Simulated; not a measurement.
KCl:
```
KCl
1.0
    0.00000     3.03811     3.03811
    3.03811     0.00000     3.03811
    3.03811     3.03811     0.00000
K Cl
1 1
Direct
  0.00000   0.00000   0.00000
  0.50000   0.50000   0.50000
```

x, y and z are the axes in which the lattice vectors are written.

Question: Give the high-frequency dielectric tensor and the Born effective charge tensors of the independent atoms from DFPT, the unnamed program at the LDA level (PAW).

Answer: 
ε∞:
```
2.51  0.00  0.00
0.00  2.51  0.00
0.00  0.00  2.51
```
Z* of atom 1 (K), rows: field, columns: displacement, in e:
```
1.11  0.00  0.00
0.00  1.11  0.00
0.00  0.00  1.11
```
Z* of atom 2 (Cl), rows: field, columns: displacement, in e:
```
-1.11   0.00   0.00
 0.00  -1.11   0.00
 0.00   0.00  -1.11
```

Space group Fm-3m (rock salt). The LDA relaxation kept the symmetry of its start; phonons on a q-mesh show no instability.

Potentials: the later of the program's two PAW sets.
